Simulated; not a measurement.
NaSnN:
```yaml
crystal:
  lattice:
    - [3.36663, 0.00000, 0.00000]
    - [-1.68332, 2.91559, 0.00000]
    - [0.00000, 0.00000, 11.01522]
  atoms:
    - { symbol: Sn, position: [0.00000, 0.00000, 0.00095] }
    - { symbol: Sn, position: [0.00000, 0.00000, 0.50095] }
    - { symbol: Na, position: [0.33333, 0.66667, 0.24431] }
    - { symbol: Na, position: [0.66667, 0.33333, 0.74431] }
    - { symbol: N, position: [0.66667, 0.33333, 0.09938] }
    - { symbol: N, position: [0.33333, 0.66667, 0.59938] }
```

Relaxed with PBE.

Question: Which orbitals make up the states near the band edges in DFT-PBE with PAW potentials?

Answer: Top 1 eV of the valence band: N 2p 49 %, Sn 5p 29 %, Sn 5s 12 %, Na 3s 6 %. Bottom 1 eV of the conduction band: Sn 5p 38 %, N 2p 24 %, N 2s 12 %, Na 3s 11 %, Sn 5s 7 %, outside the projected shells 7 %. Projections are on Löwdin-orthogonalised atomic valence shells; empty p or d shells of many metals are not among them.

Question: Tabulate the density of states.

Answer: States/eV per cell of 6 atoms, in 0.25 eV bins, energy from the valence-band maximum.

| E (eV) | total | N 2p | Sn 5p | Sn 5s |
|---|---|---|---|---|
| -7.85 | 0.00 | 0.00 | 0.00 | 0.00 |
| -7.60 | 0.00 | 0.00 | 0.00 | 0.00 |
| -7.35 | 0.00 | 0.00 | 0.00 | 0.00 |
| -7.10 | 0.00 | 0.00 | 0.00 | 0.00 |
| -6.85 | 0.00 | 0.00 | 0.00 | 0.00 |
| -6.60 | 1.34 | 0.53 | 0.11 | 0.65 |
| -6.35 | 4.82 | 1.77 | 0.37 | 2.37 |
| -6.10 | 5.25 | 1.55 | 0.53 | 2.41 |
| -5.85 | 4.60 | 1.05 | 0.58 | 1.98 |
| -5.60 | 0.00 | 0.00 | 0.00 | 0.00 |
| -5.35 | 0.00 | 0.00 | 0.00 | 0.00 |
| -5.10 | 0.00 | 0.00 | 0.00 | 0.00 |
| -4.85 | 0.00 | 0.00 | 0.00 | 0.00 |
| -4.60 | 0.00 | 0.00 | 0.00 | 0.00 |
| -4.35 | 0.00 | 0.00 | 0.00 | 0.00 |
| -4.10 | 0.19 | 0.11 | 0.08 | 0.00 |
| -3.85 | 0.72 | 0.40 | 0.28 | 0.02 |
| -3.60 | 1.12 | 0.63 | 0.41 | 0.04 |
| -3.35 | 4.26 | 2.32 | 1.49 | 0.14 |
| -3.10 | 5.62 | 3.15 | 1.81 | 0.24 |
| -2.85 | 1.53 | 0.93 | 0.40 | 0.06 |
| -2.60 | 2.16 | 1.45 | 0.49 | 0.06 |
| -2.35 | 4.62 | 3.28 | 0.95 | 0.08 |
| -2.10 | 2.98 | 2.24 | 0.55 | 0.05 |
| -1.85 | 3.20 | 2.46 | 0.52 | 0.04 |
| -1.60 | 1.91 | 1.53 | 0.27 | 0.02 |
| -1.35 | 1.94 | 1.48 | 0.27 | 0.01 |
| -1.10 | 2.08 | 1.59 | 0.27 | 0.01 |
| -0.85 | 2.28 | 1.62 | 0.32 | 0.03 |
| -0.60 | 4.87 | 2.07 | 1.59 | 0.65 |
| -0.35 | 6.26 | 2.74 | 2.08 | 0.96 |
| -0.10 | 2.24 | 1.31 | 0.53 | 0.26 |
| 0.15 | 0.00 | 0.00 | 0.00 | 0.00 |
| 0.40 | 0.00 | 0.00 | 0.00 | 0.00 |
| 0.65 | 0.00 | 0.00 | 0.00 | 0.00 |
| 0.90 | 0.00 | 0.00 | 0.00 | 0.00 |
| 1.15 | 0.02 | 0.00 | 0.00 | 0.00 |
| 1.40 | 0.11 | 0.02 | 0.03 | 0.01 |
| 1.65 | 0.58 | 0.14 | 0.22 | 0.04 |
| 1.90 | 1.17 | 0.30 | 0.47 | 0.08 |
| 2.15 | 2.03 | 0.54 | 0.84 | 0.13 |
| 2.40 | 3.28 | 0.88 | 1.40 | 0.19 |
| 2.65 | 2.57 | 0.58 | 1.03 | 0.26 |
| 2.90 | 2.11 | 0.41 | 0.80 | 0.28 |
| 3.15 | 1.73 | 0.33 | 0.62 | 0.27 |
| 3.40 | 1.35 | 0.26 | 0.45 | 0.24 |
| 3.65 | 0.87 | 0.18 | 0.28 | 0.17 |
| 3.90 | 0.94 | 0.17 | 0.39 | 0.07 |
| 4.15 | 2.61 | 0.52 | 0.90 | 0.29 |
| 4.40 | 4.49 | 0.87 | 1.51 | 0.41 |
| 4.65 | 3.92 | 0.67 | 1.24 | 0.37 |
| 4.90 | 1.78 | 0.30 | 0.63 | 0.19 |
| 5.15 | 1.05 | 0.16 | 0.38 | 0.14 |
| 5.40 | 3.52 | 0.60 | 1.31 | 0.26 |
| 5.65 | 4.01 | 0.59 | 1.49 | 0.23 |

Space group P6_3mc. The workflow started from an entry of the Crystallography Open Database (COD, 220 K). Its standing as an ambient phase is unchecked. Symmetry was held in the PBE relaxation; its stability against distortions is not shown here. Spin–orbit coupling is left out wherever it is not named.

Potentials: the later of the program's two PAW sets.
